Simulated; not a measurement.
One crystal and one scan (energy against volume) at two levels, PBE (plane waves to 420 eV, PAW, scalar-relativistic) and PBEsol (plane waves to 420 eV, PAW, scalar-relativistic), each from its own relaxed cell and on its own mesh. The cell shown is that of PBE.

PbS (rock salt)

```
PbS
1.0
    0.00000     3.00453     3.00453
    3.00453     0.00000     3.00453
    3.00453     3.00453     0.00000
Pb S
1 1
Cartesian
  0.00000   0.00000   0.00000
  3.00453   3.00453   3.00453
```

Equation-of-state scan: isotropic scaling of the cell above, V₀ being its volume. Symmetry pins the atoms to their sites.

E stands for the smeared free energy. PbS was relaxed with its symmetry unable to fall. Spin-orbit coupling is left out, though Pb is heavy. The relaxation of PbS began in P3_121 and ended in this group. The relaxation of PbS began in Pnma and ended in this group. Percentages come from the unrounded values.

Results of PBE:

| Quantity | Result |
|---|---|
| Lattice constant a (Å) | 6.009 |
| Bulk modulus B₀ (third-order Birch-Murnaghan fit) (GPa) | 52.7 |

What does PBEsol give for the same quantities?


```csv
quantity,PBEsol,PBE − PBEsol
Lattice constant a (Å),5.903,+0.106 (+1.8 %)
Bulk modulus B₀ (third-order Birch-Murnaghan fit) (GPa),59.5,-6.8 (-11 %)
```

PBE gives the higher value for: lattice constant a. PBE gives the lower value for: bulk modulus B₀. Neither level is exact: the differences show how much the result hangs on the functional.

(Under strain, the slope of the energy per volume gives the stress and its curvature an elastic modulus.)
